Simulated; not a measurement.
SiC:
```cif
data_C4Si4
_chemical_formula_sum 'Si4 C4'
_space_group_name_H-M_alt 'Fm-3m'
_space_group_IT_number 225
_space_group_name_Hall '-F 4 2 3'
_cell_length_a 4.03335
_cell_length_b 4.03335
_cell_length_c 4.03335
_cell_angle_alpha 90.000
_cell_angle_beta 90.000
_cell_angle_gamma 90.000
loop_
_atom_site_label
_atom_site_type_symbol
_atom_site_symmetry_multiplicity
_atom_site_Wyckoff_symbol
_atom_site_fract_x
_atom_site_fract_y
_atom_site_fract_z
_atom_site_occupancy
Si1 Si 4 a 0.00000 0.00000 0.00000 1
C1 C 4 b 0.50000 0.50000 0.50000 1
```
(The calculation used a cell of 2 atoms; values per cell refer to that cell.)

Relaxed with PBEsol.

Question: Decompose the optical modes at the zone centre into irreducible representations, and say which are infrared and Raman allowed.

Answer: Point group m-3m: Γ_opt = T1u. Infrared: T1u. Raman: none.

Question: Assign frequencies (DFPT, plane-wave PAW PBEsol).

Answer: T1u 420 cm⁻¹.

This is a known high-pressure phase of the composition, computed here at zero pressure and temperature. The cell was relaxed with PBEsol under the symmetry of its start; its stability against distortions is not shown here. Its formation energy is positive at this level, so the cell may be metastable or incomplete. As this level gives no gap, phonon frequencies hold no LO–TO term and depend on the k-mesh and smearing (Fermi–Dirac, 0.1 eV here).

Potentials: the earlier of the program's two PAW sets. The files were generated under PBE; for other functionals the program regenerates the frozen cores, and for LDA and PBEsol the local potential too.
